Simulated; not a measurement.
Ta2H2NO2:
```yaml
crystal:
  lattice:
    - [2.89459, 0.00000, 0.00000]
    - [-1.44730, 2.50679, 0.00000]
    - [0.00000, 0.00000, 42.00000]
  atoms:
    - { symbol: H, position: [0.33333, 0.66667, 0.40816] }
    - { symbol: O, position: [0.33333, 0.66667, 0.43136] }
    - { symbol: Ta, position: [0.66667, 0.33333, 0.46590] }
    - { symbol: N, position: [0.00000, 0.00000, 0.50000] }
    - { symbol: Ta, position: [0.33333, 0.66667, 0.53410] }
    - { symbol: O, position: [0.66667, 0.33333, 0.56864] }
    - { symbol: H, position: [0.66667, 0.33333, 0.59184] }
```
The layer is periodic in x and y and isolated along z.

Relaxed with r²SCAN+D4.

Problem. All from r²SCAN+D4 in a plane-wave PAW code, unless another level is named. Give the electronic character.

Solution. metallic.

Problem. What about the gap with spin–orbit coupling?

Solution. none.

Problem. Predict the work function.

Solution. 2.41 eV.

Space group P-3m1 (M2XT2 MXene (fcc sites)-type). The layer was typed in or built on a layer type; whether it exists free-standing was not checked. The r²SCAN+D4 relaxation kept the symmetry of its start; whether a distortion lowers the energy is not shown. The workflow began spin-polarised and lost its moments. Scalar-relativistic: spin–orbit coupling is off unless named, which matters more the heavier the elements.

Potentials: the later of the program's two PAW sets.
